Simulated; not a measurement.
H4NF in space group P6_3mc (No. 186; H on 6c, H on 2b, N on 2b, F on 2b) at seven volumes, DFT-LDA with PAW potentials, shape and atoms relaxed at each. One row is withheld.

| V (Å³/atom) | P (GPa) | gap on the k-mesh (eV) |
|---|---|---|
| 8.716 | 4.31 | 6.20 |
| 9.003 | ? | ? |
| 9.291 | 1.25 | 6.10 |
| 9.578 | -0.02 | 6.04 |
| 9.865 | -1.06 | 5.97 |
| 10.153 | -1.95 | 5.90 |
| 10.440 | -2.68 | 5.83 |

Problem. Fit the shown pressures and predict the withheld one.

Solution. P = (3/2)B₀(x^(7/2) − x^(5/2))[1 + (3/4)(B′ − 4)(x − 1)] with x = (V₀/V)^(2/3). Least squares on the six rows gives V₀ = 9.577 Å³/atom, B₀ = 37.5 GPa, B′ = 4.23. At V = 9.003, x = 1.0421 and P = 2.64 GPa. The run itself gave 2.73 GPa. The fit assumes one smooth branch, but the cell changes shape at the smallest volume: from V = 9.003 to 8.716 Å³/atom, c drops from 6.88 to 6.61 Å while a grows slightly, from 4.26 to 4.27 Å.

Problem. Do the same for the gap.

Solution. A parabola in y = ln(V/V₀) gives E_g = 6.04 + (-2.1)y + (-4)y² eV; at y = -0.0618 that is 6.15 eV. The run gave 6.16 eV.

The first step of the workflow began from a Materials Project structure, measured or hypothetical; the Crystallography Open Database files this formula in space group No. 186, but the cells were not matched. Its standing as an ambient phase is unchecked. The LDA relaxation kept the symmetry of its start; phonons on a q-mesh show no instability. This is ammonium fluoride, an ionic crystal of NH₄⁺ and F⁻ joined by N–H···F hydrogen bonds, which LDA tends to bind too strongly.

Potentials: the later of the program's two PAW sets.
